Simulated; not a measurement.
An input:

Input:
```yaml
crystal:
  lattice:
    - [3.2415208626, 0.0, 0.0]
    - [0.0, 3.2415208626, 0.0]
    - [0.0, 0.0, 3.2415208626]
  atoms:
    - { symbol: Au, position: [0.0, 0.0, 0.0] }
    - { symbol: Ti, position: [0.5, 0.5, 0.5] }
kpoints:
  mp_grid: { grid: [13, 13, 13] }
  band_path:
    path:
      - [[0.0, 0.0, 0.0], [0.0, 0.5, 0.0], [0.5, 0.5, 0.0], [0.0, 0.0, 0.0], [0.5, 0.5, 0.5], [0.0, 0.5, 0.0]]  # Γ-X-M-Γ-R-X
      - [[0.5, 0.5, 0.5], [0.5, 0.5, 0.0]]  # R-M
    npoints: 18
hamiltonian:
  xc: r2scan
  pseudopotentials: { kind: paw }
scf:
  n_extra_bands: 8
  convergence: { dr2_threshold: 0.0000000001 }
  occupations: { method: gaussian, width: 0.1 }
checkpoint: { write: metal.run }
output:
  forces: true
  stress: true
  eigenvalues: true
  cutoff_correction: 700 eV
  dos:
    e_range: [-15.0, 12.0]
    de: 0.05
    nscf_kmesh: { grid: [19, 19, 19] }
    projected: { site_lists: { cell: [Au, Ti] } }
```

Task: How many symmetry operations and irreducible k-points will the run report?

Result: 48 operations, 84 of 2197 k-points.

Task: With a cutoff of 500 eV, how many plane waves at Γ?

Result: 847.

It took around 18 core-seconds (rough) on shared server cores.

Space group Pm-3m (CsCl type). The workflow started from an entry of the Crystallography Open Database (COD). Whether it is the stable phase at ambient conditions was not checked. The cell was relaxed with r²SCAN under the symmetry of its start; its stability against distortions is not shown here. No spin polarisation was allowed. Spin–orbit coupling is left out wherever it is not named.

Potentials: the later of the program's two PAW sets.

The program is a plane-wave DFT code.
